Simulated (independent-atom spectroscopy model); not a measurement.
Calculated: specular X-ray reflectivity by Parratt recursion with Névot-Croce roughness and Henke factors; no beam divergence or background; θ is the grazing angle of incidence, not 2θ. Photon energy 17479.3 eV (λ = 0.7093 Å).

Problem. A film of WSe₂ lies on SiO₂ (density 2.2 g/cm³, roughness 0.49 nm). What thickness, density and surface roughness give this curve?

```
θ (°)  log₁₀ R
 0.08    -0.04
 0.11    -0.06
 0.14    -0.10
 0.17    -0.21
  0.2    -0.64
 0.23    -1.92
 0.26    -1.39
 0.29    -1.52
 0.32    -2.23
 0.35    -2.74
 0.38    -2.20
 0.41    -2.24
 0.44    -2.73
 0.47    -3.54
  0.5    -2.94
 0.53    -2.77
 0.56    -3.01
 0.59    -3.69
 0.62    -3.74
 0.65    -3.32
 0.68    -3.32
 0.71    -3.68
 0.74    -4.30
 0.77    -3.96
  0.8    -3.73
 0.83    -3.83
 0.86    -4.26
 0.89    -4.59
 0.92    -4.24
 0.95    -4.13
 0.98    -4.32
 1.01    -4.73
 1.04    -4.80
 1.07    -4.56
  1.1    -4.54
 1.13    -4.76
 1.16    -5.09
 1.19    -5.04
 1.22    -4.89
 1.25    -4.93
```

Solution. The curve was made with thickness 14.1 nm, density 8.64 g/cm³ and roughness 0.28 nm. In a fit the fringe spacing fixes the thickness, the fringe contrast, and the critical angle where the film's is the higher one, the density, and the decay at high angle the roughness. Three successive clear minima on this grid, from 0.89° to 1.16°, give λ/(2Δsin θ) ≈ 15 nm without a refraction correction.
